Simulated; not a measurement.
The relaxed structure here is a generated cell of BW2: the first start was made by placing the elements on the sites of a structure type, and the end was not matched to a known phase here, so it may be hypothetical.

The end point of a relaxation of BW2. Computed with PBEsol (plane waves to 420 eV, PAW, scalar-relativistic).

```cif
data_B4W8
_chemical_formula_sum 'W8 B4'
_space_group_name_H-M_alt 'P 1'
_space_group_IT_number 1
_cell_length_a 5.16480
_cell_length_b 5.16480
_cell_length_c 10.48221
_cell_angle_alpha 90.000
_cell_angle_beta 90.000
_cell_angle_gamma 145.871
loop_
_space_group_symop_operation_xyz
  'x, y, z'
loop_
_atom_site_label
_atom_site_type_symbol
_atom_site_fract_x
_atom_site_fract_y
_atom_site_fract_z
_atom_site_occupancy
W1 W 0.47044 0.52956 0.75000 1
W2 W 0.52956 0.47044 0.25000 1
W3 W 0.00000 0.00000 0.50000 1
W4 W 0.00000 0.00000 0.00000 1
W5 W 0.28105 0.71895 0.37798 1
W6 W 0.28105 0.71895 0.12202 1
W7 W 0.71895 0.28105 0.62202 1
W8 W 0.71895 0.28105 0.87798 1
B1 B 0.35951 0.64049 0.92874 1
B2 B 0.35951 0.64049 0.57126 1
B3 B 0.64049 0.35951 0.07126 1
B4 B 0.64049 0.35951 0.42874 1
```

Task: Determine the symmetry and give the standard cell with its independent sites.

Result: Space group Cmcm (No. 63); a = 3.031 Å, b = 9.875 Å, c = 10.482 Å, α = β = γ = 90.00°

```json
[
 {"atom": "W", "site": "4c", "symmetry": "m2m", "x": "0.0000", "y": "0.5296", "z": "0.2500"},
 {"atom": "W", "site": "4a", "symmetry": "2/m..", "x": "0.0000", "y": "0.0000", "z": "0.0000"},
 {"atom": "W", "site": "8f", "symmetry": "m..", "x": "0.0000", "y": "0.2810", "z": "0.1220"},
 {"atom": "B", "site": "8f", "symmetry": "m..", "x": "0.0000", "y": "0.6405", "z": "0.0713"}
]
```

Task: Give the shortest distances between elements (the closest pairs, up to four, under 3.6 Å).

Result: B–W 2.12 Å; W–W 2.68 Å; B–B 3.03 Å.

The volume per atom is 13.07 Å³ and the density is 16.03 g/cm³. The band gap is no gap (metallic) and the density of states at the Fermi level is about 0.55 states/eV/atom (0.05 eV Fermi–Dirac broadening, 13×13×4 k-mesh).

No spin polarisation in the result.

The run could not lose the symmetry of its start: the end is stationary, and may be a saddle point rather than a minimum.
